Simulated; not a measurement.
YbAs (rock salt, Fm-3m), PBEsol (plane waves, PAW), all energies at zero smearing, with the estimated change up to a 700 eV cutoff added, with one set of potentials and settings (totals compare only within such a set). Cell of 2 atoms (1 Yb, 1 As): -18491.881 eV.

```csv
element,reference phase,E (eV/atom)
Yb,"Fm-3m, 1 atoms in the cell",-13676.5077
As,"R-3m, 2 atoms in the cell",-4813.0241
```

Formation energy per atom, worked out: (-18491.881 − 1×(-13676.5077) − 1×(-4813.0241))/2 = -1.17 eV/atom (-113 kJ per mol of atoms), at 0 K, without zero-point energy or fitted corrections.

The workflow started from an entry of the Crystallography Open Database (COD). Whether it is the stable phase at ambient conditions was not checked. The PBEsol relaxation kept the symmetry of its start; whether a distortion lowers the energy is not shown. The workflow began spin-polarised and lost its moments, so the energy is that of a non-magnetic metal. Real YbAs holds mostly Yb³⁺ (4f¹³) with local moments, which this state lacks, so the formation energy is that of the computed state and not a reliable value for the real compound. The 4f shell is in the valence. No Hubbard U is applied. The references are the lowest solids computed at this level, not always the standard phases. Scalar-relativistic: spin–orbit coupling is off unless named, which matters more the heavier the elements.

Potentials: the later of the program's two PAW sets.
